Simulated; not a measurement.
The relaxed structure here is a generated cell of BP: the first start was made by placing the elements on the sites of a structure type, and the end was not matched to a known phase here, so it may be hypothetical. Known forms of BP include space group No. 216.

The end point of a relaxation of BP. These are r2SCAN (plane waves to 500 eV, PAW, scalar-relativistic) values and carry that method's errors.

```xyz
4
Lattice="3.0039 0.0000 0.0000 0.0000 3.0039 0.0000 0.0000 0.0000 5.2521" Properties=species:S:1:pos:R:3 pbc="T T T"
B      0.0000     1.5020     2.6260
B      1.5020     0.0000     0.0000
P      1.5020     1.5020     3.9390
P      1.5020     1.5020     1.3130
```

### Question
Find the space group and the Wyckoff positions (tolerance 0.01 Å).

### Answer
Space group P4₂/mmc (No. 131); a = b = 3.004 Å, c = 5.252 Å, α = β = γ = 90.00°

```
atom  site  symmetry       x       y       z
----  ----  --------  ------  ------  ------
B       2d      mmm.  0.5000  0.0000  0.0000
P       2f      -4m2  0.5000  0.5000  0.2500
```

### Question
Give the shortest distances between elements (the closest pairs, up to four, under 3.6 Å).

### Answer
B–P 1.99 Å; P–P 2.63 Å; B–B 3.00 Å.

| Item | Value |
|---|---|
| Volume per atom | 11.85 Å³ |
| Density | 2.93 g/cm³ |
| Band gap | no gap (metallic) |
| Density of states at the Fermi level | about 0.37 states/eV/atom (0.05 eV Fermi–Dirac broadening, 15×15×9 k-mesh) |

No spin polarisation in the result.

The run could not lose the symmetry of its start: the end is stationary, and may be a saddle point rather than a minimum.
